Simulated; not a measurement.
Method: DFT PBE, scalar-relativistic, plane waves, PAW. Collinear spin where magnetic atoms keep a moment.

A search for Ta2MnSb2O relaxed 24 candidates briefly (structure types from databases with the species swapped, elements ordered on the sites of database types and random cells on Wyckoff sites, of up to 6 atoms) and refined the best few, then tested the leader with opposed magnetic orders.

The zero of energy is the elements' standard structures at the same level (O₂ as a molecule); no fitted shifts are applied.

Problem. What did the search find?

Solution. Space group P4mm (No. 99), tetragonal, a = 4.267 Å, c = 6.007 Å. Ta is surrounded by 2 O at 2.16 Å, 2 Mn at 2.69 Å, 1 Sb at 2.91 Å, 4 Ta at 3.02 Å and 1 Sb at 3.10 Å; Mn has 1 O at 1.94 Å, 4 Sb at 2.59 Å and 4 Ta at 2.69 Å; Sb is surrounded by 2 Mn at 2.59 Å, 1 Ta at 2.91 Å, 4 Sb at 3.02 Å, 1 Ta at 3.10 Å and 2 O at 3.36 Å; around O lie 1 Mn at 1.94 Å, 4 Ta at 2.16 Å and 4 Sb at 3.36 Å. It came from a random cell (P4mm). The next of the refined candidates lies 61 meV/atom higher. Its energy over the elements is −0.25 eV/atom, and it has no gap on the mesh, with no moments. Its phonons weren't computed.

```
CELL_PARAMETERS angstrom
4.26673 0.00000 0.00000
0.00000 4.26673 0.00000
0.00000 0.00000 6.00690
ATOMIC_POSITIONS crystal
Ta 0.50000 0.00000 0.03707
Ta 0.00000 0.50000 0.03707
Mn 0.00000 0.00000 0.76468
Sb 0.50000 0.00000 0.52095
Sb 0.00000 0.50000 0.52095
O 0.00000 0.00000 0.08780
```

It is the lowest that this search found, not a proven ground state; larger cells weren't tried, and a mixture of other phases may lie lower. Spin–orbit coupling, which can matter for Sb and Ta, is left out. No Hubbard U is applied to the 3d shell of Mn. The runs of the search kept here took about 310 CPU minutes on Arm Neoverse N1, a shared host. Some candidate types were left out of the draw beforehand, so a known form may be missing.
